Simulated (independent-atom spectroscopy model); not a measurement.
**X-ray reflectivity of CaF₂ / LiNbO₃ / ZnSe / Si**

Simulated: specular X-ray reflectivity by Parratt recursion with Névot-Croce roughness and Henke factors; no beam divergence or background; θ is the grazing angle of incidence, not 2θ. Photon energy 8047.8 eV; layers from the top.

```csv
layer,density (g/cm³),thickness (nm),roughness of its top (nm)
CaF₂,2.74,9.24,0.15
LiNbO₃,4.35,5.17,0.12
ZnSe,5.2,3.02,0.75
Si,2.33,substrate,0.39
```

| θ (°) | log₁₀ R |
| --- | --- |
| 0.1 | -0.01 |
| 0.15 | -0.02 |
| 0.2 | -0.04 |
| 0.25 | -0.16 |
| 0.3 | -0.63 |
| 0.35 | -1.87 |
| 0.4 | -1.55 |
| 0.45 | -1.50 |
| 0.5 | -1.85 |
| 0.55 | -2.66 |
| 0.6 | -2.93 |
| 0.65 | -2.53 |
| 0.7 | -2.61 |
| 0.75 | -3.18 |
| 0.8 | -4.26 |
| 0.85 | -3.13 |
| 0.9 | -2.86 |
| 0.95 | -2.94 |
| 1 | -3.30 |
| 1.05 | -4.05 |
| 1.1 | -4.08 |
| 1.15 | -3.77 |
| 1.2 | -3.90 |
| 1.25 | -4.69 |
| 1.3 | -4.75 |
| 1.35 | -3.93 |
| 1.4 | -3.72 |
| 1.45 | -3.80 |
| 1.5 | -4.15 |
| 1.55 | -4.76 |
| 1.6 | -4.78 |
| 1.65 | -4.57 |
| 1.7 | -4.76 |
| 1.75 | -5.51 |
| 1.8 | -5.00 |
| 1.85 | -4.46 |
| 1.9 | -4.29 |
| 1.95 | -4.38 |
| 2 | -4.72 |
| 2.05 | -5.37 |
| 2.1 | -5.50 |
| 2.15 | -5.20 |
| 2.2 | -5.28 |
| 2.25 | -5.60 |
| 2.3 | -5.33 |
| 2.35 | -4.94 |
| 2.4 | -4.80 |
| 2.45 | -4.87 |
| 2.5 | -5.18 |
| 2.55 | -5.81 |

The reflectivity stays below one half from 0.3° on. Away from its ends the grid shows 9 minima deeper than 0.02 in log₁₀ R, and log₁₀ R is -5.8 at 2.55°.
